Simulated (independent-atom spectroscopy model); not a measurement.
## X-ray reflectivity of BN / Si

Calculated: specular X-ray reflectivity by Parratt recursion with Névot-Croce roughness and Henke factors; no beam divergence or background; θ is the grazing angle of incidence, not 2θ. Photon energy 17479.3 eV; layers from the top.

```csv
layer,density (g/cm³),thickness (nm),roughness of its top (nm)
BN,1.98,20,0.52
Si,2.33,substrate,0.12
```

```
θ (°)  log₁₀ R
 0.07     0.00
 0.09     0.00
 0.11    -1.55
 0.13    -1.30
 0.15    -1.72
 0.17    -2.35
 0.19    -2.53
 0.21    -2.44
 0.23    -2.58
 0.25    -2.95
 0.27    -3.35
 0.29    -3.27
 0.31    -3.19
 0.33    -3.33
 0.35    -3.69
 0.37    -4.00
 0.39    -3.85
 0.41    -3.76
 0.43    -3.89
 0.45    -4.25
 0.47    -4.55
 0.49    -4.34
 0.51    -4.23
 0.53    -4.35
 0.55    -4.73
 0.57    -5.05
 0.59    -4.78
 0.61    -4.64
 0.63    -4.76
 0.65    -5.16
 0.67    -5.54
 0.69    -5.20
 0.71    -5.02
 0.73    -5.13
 0.75    -5.55
 0.77    -6.06
 0.79    -5.61
 0.81    -5.38
 0.83    -5.47
 0.85    -5.91
 0.87    -6.64
 0.89    -6.00
 0.91    -5.72
 0.93    -5.79
 0.95    -6.25
 0.97    -7.36
 0.99    -6.39
 1.01    -6.05
 1.03    -6.10
 1.05    -6.54
 1.07    -8.48
 1.09    -6.76
 1.11    -6.36
 1.13    -6.38
 1.15    -6.79
 1.17    -8.37
 1.19    -7.09
 1.21    -6.65
 1.23    -6.65
 1.25    -7.01
```

The reflectivity stays below one half from 0.11° on. Away from its ends the grid shows 12 minima deeper than 0.02 in log₁₀ R, and log₁₀ R is -7.0 at 1.25°.
